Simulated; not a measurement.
# Fast substrates for surface-wave filters

Screening note. A thin piezoelectric film on a fast substrate raises the frequency that a given finger pitch reaches and keeps the wave at the surface.

The reference row is sapphire. Isotropic (polycrystal) averages. Wavelength 1.2 μm (twice a pitch of 0.6 μm); target 5 GHz. All rows have a gap at this level.

Data:

Where the numbers come from: v_l, v_t: r²SCAN, elastic tensor, Hill average; density: r²SCAN, relaxed cell.

Working rules: ν = (v_l² − 2v_t²)/(2(v_l² − v_t²)); v_R ≈ v_t (0.87 + 1.12ν)/(1 + ν); f = v_R/wavelength; pitch = v_R/2f.

```tsv
crystal	v_l (km/s)	v_t (km/s)	density (g/cm³)	Poisson ratio	Rayleigh speed (km/s)	frequency (GHz)	pitch for the target (nm)
KMgF3 (cubic perovskite)	6.80	4.03	3.17	0.229	3.694	3.08	369
Mg2Si (Fm-3m)	7.95	5.05	2.00	0.162	4.570	3.81	457
MgS (wurtzite)	6.52	3.18	2.06	0.344	2.970	2.48	297
sapphire (α-Al2O3), reference	10.93	6.43	3.99	0.235	5.900	4.92	590
6H-AlN	10.90	6.38	3.27	0.239	5.858	4.88	586
Ge (diamond type)	5.26	3.24	5.28	0.194	2.950	2.46	295
```

Model phases, started by placing the elements on a structure type or from a typed cell, with no claim that they are known: MgS (wurtzite); 6H-AlN. Runs started from generated or typed cells of the structure named: Mg2Si; Ge. Of the phases: the Γ and L minima of Ge lie closer than these levels can tell, and the real crystal has its minimum at L. Over 15 meV/atom above the lowest phase of their formula at hand: MgS (wurtzite) (22 meV/atom, r²SCAN), 6H-AlN (17 meV/atom, r²SCAN). Spin–orbit coupling is left out unless named.

Worked example:

The steps for MgS (wurtzite):

1. ν = (6.52² − 2 × 3.18²)/(2 × (6.52² − 3.18²)) = 0.344
2. v_R = 3.18 × (0.87 + 1.12 × 0.344)/(1 + 0.344) = 2.970 km/s
3. f = 2.970/1.2 = 2.48 GHz
4. pitch for the target: 500 × 2.970/5 = 297 nm

Worked for sapphire:

1. ν = (10.93² − 2 × 6.43²)/(2 × (10.93² − 6.43²)) = 0.235
2. v_R = 6.43 × (0.87 + 1.12 × 0.235)/(1 + 0.235) = 5.900 km/s
3. f = 5.900/1.2 = 4.92 GHz
4. pitch for the target: 500 × 5.900/5 = 590 nm

Result:

In order of Rayleigh speed, highest first: sapphire (5.900 ± 0.23) ≈ 6H-AlN (5.858 ± 0.23), Mg2Si (4.570 ± 0.18), KMgF3 (3.694 ± 0.15), MgS (wurtzite) (2.970 ± 0.12) ≈ Ge (2.950 ± 0.12). The ± follows from allowances picked for this note (v_l 3 %, v_t 3 %, 3 % for the model), carried to first order and added in quadrature; ≈ joins neighbours closer than their two ± added in quadrature. 0 of the 5 others clearly beat the reference on this figure.

The usual expectation is that Rayleigh speed falls with density (speed goes as √(modulus/density), and light-element solids have the best ratio). These rows show no such trend (rank correlation −0.03 over 6 rows); without 6H-AlN it is −0.30.

Caveats:

Single-crystal speeds depend on cut and direction, and the film changes the speed. Where several phases of a formula are at hand, those over 0.1 eV/atom above the lowest were not drawn (by r²SCAN where it compared them, else by the largest value; a layered or molecular lowest phase counts only with a dispersion term); other phases could lie lower still. The rows are a sample of crystals with v_t over 3 km/s, picked without regard to agreement with measurement. Limits of the draw: gap over 0.3 eV, v_l over 1.45 v_t, v_t over 3 km/s; for moduli and speeds, an anisotropy index under 2.5, no layered crystals; no unfamiliar magnets, and cubic perovskites only if shown or known to be stable. As a rule kept out of such tables: 4f compounds, open-shell compounds run without a Hubbard term, cells found unstable in the tests at hand, cells close to a higher symmetry, and runs set to a pressure or over 12 % in volume from the crystal's fullest run.
